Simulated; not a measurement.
N started in the widest void in zincblende InAs, 65 atoms, charge 0

Theory: DFT, PBEsol, PAW, plane waves.

Command:

```sh
dft run in.yaml --threads 4 --pin off --max-ram 61750MiB --runs-dir r --events-out ev --progress --plain --backend cuda --devices 0, --max-vram 37GiB
```

The input less its lattice and atoms (starting moments on atoms near the defect: 1 μB in all):

```yaml
crystal:
  symmetry: { detect: false }
kpoints:
  mp_grid: { grid: [1, 1, 1], shift: [0.25, 0.25, 0.25] }
hamiltonian:
  xc: pbesol
magnetization:
  spin_polarized: true
scf:
  occupations: { method: fermi_dirac, width: 0.01 }
relax:
  f_tol: 0.03
  max_steps: 80
  escape_saddle: false
  adjacent_minimum: "off"
output:
  forces: true
  eigenvalues: true
  populations: true
```

Start:

```xyz
65
Lattice="12.1747 0.0000 0.0000 0.0000 12.1747 0.0000 0.0000 0.0000 12.1747" Properties=species:S:1:pos:R:3 pbc="T T T"
In    0.0076   12.1247   12.1721
In   12.1323   12.1497    6.0910
In    0.0080    6.1048    0.0227
In    0.0018    6.0913    6.0283
In    6.0993   12.1696    0.0009
In    6.1059    0.0264    6.0741
In    6.1185    6.0914   12.1733
In    6.0803    6.1072    6.1194
In    3.0608    3.0355   12.1504
In    3.0769    3.0804    6.0760
In    3.0134    9.1293   12.1539
In    3.0375    9.1336    6.0897
In    9.1453    3.0539    0.0010
In    9.1729    3.0422    6.0959
In    9.1500    9.0995    0.0117
In    9.1270    9.1183    6.0547
In    2.9862   12.1192    3.0327
In    3.0684    0.0326    9.1458
In    3.0395    6.0681    3.0835
In    3.0105    6.0578    9.1738
In    9.1219    0.0097    3.0320
In    9.1509    0.0293    9.1112
In    9.1004    6.0827    3.0238
In    9.1355    6.0876    9.1238
In    0.0013    3.0476    3.0586
In    0.0048    3.0584    9.1053
In    0.0126    9.1177    3.0354
In   12.1608    9.1490    9.1496
In    6.1025    3.0051    3.0365
In    6.0889    3.0542    9.1208
In    6.0605    9.1637    3.0635
In    6.0990    9.1597    9.1331
As    1.5327    1.5133    1.5342
As    1.5168    1.5137    7.6212
As    1.5316    7.5999    1.5027
As    1.5026    7.6210    7.6467
As    7.6287    1.4808    1.5042
As    7.6237    1.5096    7.6211
As    7.5889    7.6607    1.4832
As    7.6182    7.6491    7.6188
As    4.5418    4.5894    1.5306
As    4.5948    4.5809    7.5990
As    4.6106   10.6705    1.5384
As    4.5444   10.6338    7.6205
As   10.6308    4.5740    1.5590
As   10.6621    4.5684    7.6415
As   10.6492   10.6734    1.5311
As   10.6604   10.6780    7.5965
As    4.5660    1.5395    4.5625
As    4.5865    1.5080   10.6349
As    4.5635    7.5816    4.6004
As    4.5755    7.5961   10.6627
As   10.6306    1.5063    4.5544
As   10.6677    1.5394   10.6465
As   10.6677    7.5970    4.6011
As   10.6172    7.6145   10.6618
As    1.5419    4.5754    4.5818
As    1.5218    4.5892   10.6758
As    1.5072   10.6551    4.5280
As    1.5418   10.6504   10.6682
As    7.6328    4.5492    4.5690
As    7.5966    4.5941   10.6693
As    7.6076   10.6818    4.5727
As    7.6164   10.6750   10.6451
N     6.0893    6.0589    9.1094
```

Steps:

```
 step  energy less the first (eV)  largest force component (eV/Å)
start                       0.000                           0.714
    1                      -0.105                           0.520
    2                      -0.378                           0.038
    3                      -0.381                           0.030
    4                      -0.386                           0.031
    5                      -0.387                           0.014
    6                      -0.388                           0.006
```

A structure on the way, about -0.38 eV from the start:

```xyz
65
Lattice="12.1747 0.0000 0.0000 0.0000 12.1747 0.0000 0.0000 0.0000 12.1747" Properties=species:S:1:pos:R:3 pbc="T T T"
In    0.0025    0.0004    0.0030
In    0.0068    0.0054    6.0932
In   12.1722    6.0913    0.0108
In   12.1734    6.0911    6.0853
In    6.0883   12.1736    0.0113
In    6.0899    0.0013    6.0813
In    6.0894    6.0907    0.0128
In    6.0893    6.0904    6.0745
In    3.0454    3.0454    0.0047
In    3.0535    3.0519    6.0921
In    3.0396    9.1316   12.1746
In    3.0442    9.1320    6.0897
In    9.1392    3.0394    0.0031
In    9.1363    3.0433    6.0885
In    9.1332    9.1323    0.0011
In    9.1383    9.1365    6.0793
In    3.0418    0.0048    3.0484
In    3.0436    0.0055    9.1347
In    3.0412    6.0897    3.0469
In    3.0246    6.0862    9.1348
In    9.1380    0.0059    3.0452
In    9.1350    0.0006    9.1334
In    9.1336    6.0859    3.0433
In    9.1401    6.0880    9.1325
In    0.0073    3.0458    3.0494
In    0.0038    3.0427    9.1324
In    0.0019    9.1390    3.0456
In   12.1734    9.1399    9.1308
In    6.0900    3.0422    3.0446
In    6.0894    3.0267    9.1315
In    6.0853    9.1417    3.0433
In    6.0879    9.1468    9.1282
As    1.5214    1.5224    1.5231
As    1.5269    1.5268    7.6116
As    1.5210    7.6130    1.5259
As    1.5148    7.6148    7.6068
As    7.6127    1.5217    1.5243
As    7.6148    1.5154    7.6041
As    7.6123    7.6153    1.5276
As    7.6001    7.6016    7.6157
As    4.5626    4.5647    1.5281
As    4.5835    4.5844    7.6290
As    4.5581   10.6554    1.5237
As    4.5611   10.6612    7.6045
As   10.6552    4.5626    1.5272
As   10.6576    4.5630    7.6072
As   10.6529   10.6546    1.5213
As   10.6539   10.6576    7.6066
As    4.5674    1.5236    4.5644
As    4.5645    1.5172   10.6621
As    4.5633    7.6161    4.5606
As    4.5757    7.5966   10.6370
As   10.6586    1.5226    4.5675
As   10.6575    1.5195   10.6524
As   10.6554    7.6102    4.5600
As   10.6570    7.6129   10.6557
As    1.5239    4.5691    4.5693
As    1.5136    4.5626   10.6636
As    1.5221   10.6553    4.5691
As    1.5214   10.6560   10.6527
As    7.6145    4.5611    4.5627
As    7.5971    4.5727   10.6424
As    7.6127   10.6573    4.5610
As    7.6112   10.6574   10.6581
N     6.1202    6.1111    9.1568
```

End:

```
In As N
1.0
    12.17468    0.00000    0.00000
     0.00000   12.17468    0.00000
     0.00000    0.00000   12.17468
In As N
32 32 1
Direct
  0.00003 0.00013 0.00026
  0.00022 0.00033 0.49986
  0.99998 0.49978 0.00055
  0.00032 0.50005 0.49980
  0.49982 0.00001 0.00053
  0.50004 0.00032 0.49994
  0.49997 0.49995 0.00166
  0.49960 0.49963 0.49941
  0.24985 0.24985 0.99983
  0.24992 0.24993 0.49998
  0.24928 0.75032 0.00024
  0.24989 0.75000 0.49979
  0.75014 0.24921 0.00020
  0.74986 0.24990 0.49982
  0.75011 0.75013 0.00009
  0.75021 0.75025 0.49924
  0.25005 0.00033 0.25029
  0.24972 0.00019 0.75004
  0.24978 0.50011 0.25021
  0.24942 0.49970 0.74955
  0.75011 0.00000 0.25005
  0.75065 0.99997 0.74979
  0.75069 0.49992 0.24995
  0.75168 0.50006 0.74998
  0.00022 0.25001 0.25025
  0.00016 0.24985 0.75004
  0.00008 0.75021 0.24999
  0.99995 0.75065 0.74984
  0.50005 0.24985 0.25023
  0.49958 0.24951 0.74960
  0.49991 0.75058 0.24991
  0.50004 0.75162 0.75004
  0.12495 0.12497 0.12506
  0.12491 0.12498 0.62498
  0.12473 0.62491 0.12522
  0.12467 0.62536 0.62487
  0.62487 0.12475 0.12529
  0.62528 0.12472 0.62494
  0.62539 0.62534 0.12545
  0.62390 0.62389 0.62588
  0.37432 0.37435 0.12549
  0.37496 0.37504 0.62497
  0.37453 0.87514 0.12511
  0.37438 0.87547 0.62441
  0.87505 0.37446 0.12500
  0.87548 0.37442 0.62432
  0.87496 0.87501 0.12502
  0.87512 0.87509 0.62441
  0.37504 0.12504 0.37505
  0.37484 0.12465 0.87516
  0.37490 0.62527 0.37462
  0.37591 0.62390 0.87391
  0.87494 0.12495 0.37485
  0.87526 0.12478 0.87492
  0.87536 0.62498 0.37479
  0.87554 0.62539 0.87537
  0.12499 0.37498 0.37495
  0.12469 0.37493 0.87516
  0.12491 0.87507 0.37484
  0.12469 0.87532 0.87498
  0.62526 0.37498 0.37459
  0.62391 0.37597 0.87386
  0.62487 0.87532 0.37481
  0.62540 0.87555 0.87534
  0.51061 0.51110 0.76099
```

The calculation finished and met its thresholds.

Time: 35 s of wall time on one NVIDIA H100 with 4 processor threads, on a host shared with other runs; peak host memory 1.9 GiB.

Problem. How much energy did the relaxation gain, and which atom moved most?

Solution. 0.39 eV in 6 steps, from a start with small random displacements (neighbours that lie too close to an added atom are first pushed off); atom 65 (N) moved 0.26 Å, the median atom 0.03 Å (drift of the whole cell removed).

The moment started at 1 μB and ended at 3.0 μB; no other spin state is shown. The one k point has no symmetry partners, which can distort the end along one axis.
